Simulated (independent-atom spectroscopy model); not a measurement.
Simulated: angle-resolved photoelectron peak ratio of a uniform film on a substrate, with effective attenuation lengths from TPP-2M inelastic mean free paths (nominal band gaps) corrected for elastic scattering by the single-scattering albedo, Dirac-Hartree-Slater cross sections, magic-angle geometry in the dipole approximation. Angles are from the surface normal. Film Al (2.66 g/cm³) on MgO (3.58 g/cm³), photon energy 9251.7 eV, peaks Al 1s (film) and Mg 1s (substrate).

Attenuation lengths: 12.4 nm for the film peak in the film, 12.8 nm for the substrate peak in the film and 12.8 nm in the substrate.

Q: The model is R = R∞·[1 − exp(−d/(L_f cos θ))]/exp(−d/(L_s cos θ)), with L_f and L_s the lengths of the film and substrate peaks in the film, and R∞ = 1.488 the ratio of the two bulk signals. How thick is the film?

```csv
emission angle (°),film/substrate ratio
0,0.120
10,0.121
20,0.128
30,0.139
40,0.158
45,0.172
50,0.190
55,0.214
```

A: d = 0.96 nm. At normal emission 1 − exp(−d/L_f) = 0.0745 and exp(−d/L_s) = 0.927, which gives R ≈ 0.120.
